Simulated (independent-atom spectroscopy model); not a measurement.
## Photoelectron survey of LaCI

Material: LaCI, density 5.304 g/cm³ (from a DFT-relaxed cell). Simulated survey. Each area is atoms × Dirac-Hartree-Slater cross section × dipole angular factor (unpolarised light) × TPP-2M mean free path, with flat transmission and tabulated elemental binding energies, so there are no chemical shifts. The TPP-2M gap parameter is set to 0, which shortens the paths if the solid is an insulator. At this photon energy non-dipole terms are ignored and TPP-2M is extrapolated. Listed are full shells bound by more than 14 eV, with kinetic energy above 150 eV and area above 1 % of the strongest (a doublet is listed only if both partners pass the cuts on binding and kinetic energy, and then whole if its stronger partner passes 1 %); Auger lines and the 2s levels of N, O and F are left out, and shallow levels are bands in real solids.

Input settings:

```yaml
task: "xps"
elements: ["La", "C", "I"]
counts: [1, 1, 1]
density: 5.304   # g/cm^3
photon_energy: 9251.7   # eV
source_analyser_angle: 54.7   # deg
valence_electrons: 20
tpp_gap_parameter: 0.0   # eV
```

Conditions: photon energy 9251.7 eV, 54.7° between source and analyser.

| binding energy (eV) | assignment | relative intensity |
| --- | --- | --- |
| 16.8 | La 5p3/2 | 1.1 |
| 19.3 | La 5p1/2 | 0.65 |
| 48.9 | I 4d5/2 | 1.1 |
| 50.6 | I 4d3/2 | 0.78 |
| 102.5 | La 4d5/2 | 2.0 |
| 105.3 | La 4d3/2 | 1.5 |
| 123.0 | I 4p | 7.5 |
| 186.0 | I 4s | 4.0 |
| 196.0 | La 4p3/2 | 6.9 |
| 205.8 | La 4p1/2 | 4.1 |
| 274.7 | La 4s | 5.3 |
| 619.3 | I 3d5/2 | 6.2 |
| 630.8 | I 3d3/2 | 4.5 |
| 836.0 | La 3d5/2 | 9.9 |
| 853.0 | La 3d3/2 | 7.3 |
| 875.0 | I 3p3/2 | 22.9 |
| 931.0 | I 3p1/2 | 13.3 |
| 1072.0 | I 3s | 17.0 |
| 1128.0 | La 3p3/2 | 30.2 |
| 1209.0 | La 3p1/2 | 17.6 |
| 1362.0 | La 3s | 20.1 |
| 4557.0 | I 2p3/2 | 88.7 |
| 4852.0 | I 2p1/2 | 49.6 |
| 5188.0 | I 2s | 45.1 |
| 5483.0 | La 2p3/2 | 100.0 |
| 5891.0 | La 2p1/2 | 54.2 |
| 6266.0 | La 2s | 40.4 |

**Question.** How do the shares of the listed intensity compare with the atomic fractions?

**Answer.** La: 53.6 % of the intensity, 33.3 % of the atoms; I: 46.4 % of the intensity, 33.3 % of the atoms. Subshell cross sections and mean free paths differ from peak to peak. No peak is listed for C (not excited, outside the range or under the cut).
